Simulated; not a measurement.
Consider the following.

C:
```
C
1.0
    1.25342     0.72367    10.31658
   -1.25342     0.72367    10.31658
    0.00000    -1.44733    10.31658
C
10
Direct
  0.57468   0.57468   0.57468
  0.42532   0.42532   0.42532
  0.84163   0.84163   0.84163
  0.15837   0.15837   0.15837
  0.10869   0.10869   0.10869
  0.89131   0.89131   0.89131
  0.02482   0.02482   0.02482
  0.97518   0.97518   0.97518
  0.37486   0.37486   0.37486
  0.62514   0.62514   0.62514
```

This is the PBEsol-relaxed structure. Cartesian axes are those of the cell as given.

### Question
All from PBEsol (plane waves, PAW), unless another level is named. Give the band gap.

### Answer
4.37 eV (indirect).

### Question
And the smallest direct gap on the standard path?

### Answer
5.32 eV.

### Question
Predict the hole effective mass, band 1 of 2 at the edge.

### Answer
0.75 along x, 0.68 along z (mₑ).

### Question
Next, the valence-band maximum?

### Answer
at Γ.

Space group R-3m. The first step of the workflow began from a Materials Project structure, measured or hypothetical; the Crystallography Open Database files this formula in space group No. 166, but the cells were not matched. It is not the phase usual at ambient conditions (space group No. 194, 227). Symmetry was held in the PBEsol relaxation; its stability against distortions is not shown here.

Potentials: the later of the program's two PAW sets.
